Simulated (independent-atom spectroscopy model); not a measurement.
**X-ray fluorescence of TiN**

Material: TiN, density 5.22 g/cm³ (nominal value). Simulated primary fluorescence of a thick homogeneous sample (Sherman equation, xraylib cascade cross sections); no secondary enhancement or detector response. Only a fixed set of main lines is modelled (Kα, Kβ; from Sc Lℓ, Lη, Lα, Lβ1-4,6,15, Lγ1-3; from Gd Mα and Mβ, which are rough), and Siegbahn partners within 80 eV are merged at their weighted mean. Lines under 1 keV or 0.3 % are left out.

Conditions: 17.479 keV photons, incidence 30°, take-off 60° from the surface.

| energy (keV) | assignment | relative intensity | depth (μm) |
| --- | --- | --- | --- |
| 4.509 | Ti Kα1,2 | 100.0 | 13 |
| 4.932 | Ti Kβ1,3 | 15.6 | 16 |

The depth is the 1/e sampling depth of each line in this geometry.

No peak is listed for N: its lines are not excited, lie outside the range or fall under the cut.
